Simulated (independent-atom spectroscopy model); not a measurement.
Calculated for a thin film: kinematic factor at the mean atomic weight, Rutherford cross section in the laboratory frame with L'Ecuyer screening, area = atoms × cross section. Energy loss, isotope splitting and nuclear resonances are left out, resolution is ideal, and atoms about as light as the ion give no peak. Conditions: 1 MeV ⁴He ions, scattering angle 170°.

Question: Which composition gives this spectrum?

| energy (keV) | relative intensity |
| --- | --- |
| 796 | 28.8 |
| 861 | 63.2 |
| 893 | 100.0 |

In this model the signal per atom, relative to the largest, is 0.288 for the peak at 796, 0.632 for the peak at 861, 1.00 for the peak at 893.

A. Ce₂Ga₇Pd
B. CeGaPd
C. CeGa₂Pd₂
D. CeGaPd₂

Answer: B. Assignments: 796 Ga, 861 Pd, 893 Ce. Intensity over signal per atom gives Ga 28.8/0.288 ≈ 100, Pd 63.2/0.632 ≈ 100, Ce 100.0/1.00 ≈ 100, in the ratio 1 : 1 : 1.
